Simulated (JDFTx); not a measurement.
System: Ta2C(1 0 -1 0) (P-3m1 bulk; lattice of mp-7088, not re-optimised at this level), 1x1 cell of 9 atoms in 9 planes (Ta outermost, slab composition Ta6C3), area 15.39 Å² a face, 6.8 Å between the outermost planes in a cell 23.2 Å high; k mesh 8×4×1, Fermi width 0.01 Ha, no spin polarisation. Whether this polymorph is the ambient one wasn't checked. Neither spin polarisation nor a larger cell was tried.

Profiles through the double layer of this slab, charged, in linear PCM (GLSSA13), water, 2 M NaF; PBE, GBRV ultrasoft potentials, plane waves to 20/100 Ha, a modified build of JDFTx. z is the height above the outermost atoms, φ the plane-averaged electrostatic potential energy of an electron (zero in the bulk liquid), ρ_b the bound charge of solvent and ions, s the cavity shape function (0 in the solid, 1 in the liquid).

| z (Å) | n (e/Å³) | s | φ (eV) | ρ_b (10⁻³ e/Å³) |
|---|---|---|---|---|
| 1.01 | 0.0883 | 0.00 | -0.341 | 1.09 |
| 1.48 | 0.0370 | 0.00 | 0.049 | 4.72 |
| 1.94 | 0.0193 | 0.02 | 0.428 | 5.95 |
| 2.40 | 0.0103 | 0.08 | 0.340 | 8.00 |
| 2.87 | 0.0054 | 0.21 | 0.150 | 8.66 |
| 3.33 | 0.0028 | 0.47 | 0.082 | 4.18 |
| 3.80 | 0.0015 | 0.80 | 0.061 | 1.78 |
| 4.26 | 0.0007 | 0.97 | 0.049 | 0.85 |
| 4.72 | 0.0004 | 1.00 | 0.040 | 0.43 |
| 5.19 | 0.0002 | 1.00 | 0.032 | 0.23 |
| 5.65 | 0.0001 | 1.00 | 0.026 | 0.13 |
| 6.12 | 0.0000 | 1.00 | 0.021 | 0.07 |
| 6.58 | 0.0000 | 1.00 | 0.017 | 0.04 |
| 7.04 | 0.0000 | 1.00 | 0.014 | 0.03 |
| 7.51 | 0.0000 | 1.00 | 0.011 | 0.02 |
| 7.97 | 0.0000 | 1.00 | 0.009 | 0.02 |

**Question.** Is the electrode positively or negatively charged, and roughly by how much?

**Answer.** Negatively: σ = -27.0 μC/cm² per face. The liquid's bound charge is of the opposite sign overall, and far from the surface φ decays with the screening length (2.1 Å).
